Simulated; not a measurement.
Ga4P3N:
```yaml
crystal:
  lattice:
    - [5.26975, 0.00000, 0.00000]
    - [0.00000, 5.26975, 0.00000]
    - [0.00000, 0.00000, 5.26975]
  atoms:
    - { symbol: Ga, position: [0.77193, 0.77193, 0.77193] }
    - { symbol: Ga, position: [0.77193, 0.22807, 0.22807] }
    - { symbol: Ga, position: [0.22807, 0.77193, 0.22807] }
    - { symbol: Ga, position: [0.22807, 0.22807, 0.77193] }
    - { symbol: N, position: [0.00000, 0.00000, 0.00000] }
    - { symbol: P, position: [0.00000, 0.50000, 0.50000] }
    - { symbol: P, position: [0.50000, 0.00000, 0.50000] }
    - { symbol: P, position: [0.50000, 0.50000, 0.00000] }
```

Relaxed with PBE. Special points in fractions of this cell's reciprocal vectors: Γ (0.000, 0.000, 0.000); X (0.000, 0.500, 0.000); M (0.500, 0.500, 0.000); R (0.500, 0.500, 0.500).

Q: List the band energies nearest the Fermi level at these points for PBE in a plane-wave PAW code.

A: In eV from the Fermi level; about four levels below and three above (degenerate sets whole), none deeper than 8.9 eV; points with the same levels are listed once.

| k | below | above |
|---|---|---|
| Γ | -2.60 -2.60 -2.60 -0.02 -0.02 -0.02 | 0.20 1.53 1.53 |
| X | -2.24 -2.24 -1.17 -1.17 | 2.43 2.51 2.87 |
| M | -1.89 -1.89 -1.02 -0.43 | 2.20 2.90 3.83 3.83 |
| R | -0.90 -0.90 -0.90 -0.33 -0.33 -0.14 | 2.52 2.52 2.52 |

Space group P-43m. The start of the workflow was typed in or built on a structure type; neither database checked (COD, Materials Project) lists it. Its standing as an ambient phase is unchecked. Symmetry was held in the PBE relaxation; whether a distortion lowers the energy is not shown. The Fermi level of a semimetal is unsure by some 0.05 eV on such meshes. Scalar-relativistic: spin–orbit coupling is off unless named, which matters more the heavier the elements.

Potentials: the earlier of the program's two PAW sets.
